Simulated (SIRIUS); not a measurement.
Set-up for a self-consistent single point of CdS (F-43m, 8 atoms in the cell; from Materials Project mp-2469, changed as shown).

```yaml
crystal:
  lattice:
    - [6.00363, 0.00000, 0.00000]
    - [0.00000, 6.00363, 0.00000]
    - [0.00000, 0.00000, 6.00363]
  atoms:
    - { symbol: Cd, position: [0.00000, 0.00000, 0.00000] }
    - { symbol: Cd, position: [0.00000, 0.50000, 0.50000] }
    - { symbol: Cd, position: [0.50000, 0.00000, 0.50000] }
    - { symbol: Cd, position: [0.50000, 0.50000, 0.00000] }
    - { symbol: S, position: [0.25000, 0.25000, 0.75000] }
    - { symbol: S, position: [0.25000, 0.75000, 0.25000] }
    - { symbol: S, position: [0.75000, 0.25000, 0.25000] }
    - { symbol: S, position: [0.75000, 0.75000, 0.75000] }
```

Method: PBE, GBRV PBE ultrasoft pseudopotentials (plane waves; SIRIUS).

SIRIUS settings:

- parameters.ngridk = 6 6 6
- parameters.xc_functionals = [XC_GGA_X_PBE, XC_GGA_C_PBE]
- parameters.gk_cutoff = 6.325 1/bohr
- parameters.pw_cutoff = 14.143 1/bohr
- parameters.smearing = fermi_dirac
- parameters.smearing_width = 0.00183747 Ha
- potentials = GBRV PBE ultrasoft pseudopotentials
- parameters.electronic_structure_method = pseudopotential
- parameters.num_bands = 43
- parameters.num_mag_dims = 0
- parameters.num_dft_iter = 100
- parameters.energy_tol = 1e-07 Ha
- parameters.density_tol = 1e-06
- mixer.type = anderson
- mixer.beta = 0.7
- mixer.use_hartree = true

Results:

```
Property                                                  Value
------------------------------------------------  -------------
Number of valence electrons                                  72
Number of bands                                              43
Number of k-points after the program's reduction             20
Number of plane waves (most at a k-point)                  6302
Number of SCF iterations                                     14
FFT grid                                           54 × 54 × 54
Free energy E − TS                                -7560.0593 eV
Gap on the k-point mesh                                 0.93 eV
Pressure                                              -1.87 GPa
```

Stress (GPa, positive for compression):
```
-1.87   0.00   0.00
 0.00  -1.87   0.00
 0.00   0.00  -1.87
```

Gaps are taken between levels on the mesh.

For comparison: a first run was changed to give this one (lattice scaled by 1.02), and from it to this one the free energy rises by 1.8 meV/atom, the pressure goes from 1.24 to -1.87 GPa and the gap on the mesh goes from 1.057 to 0.928 eV.

The structure comes from a collection of computed structures, made at another level of theory; the collection holds predicted forms beside known ones.

Cost on one core: about 2.1 core-minutes (a rough figure).
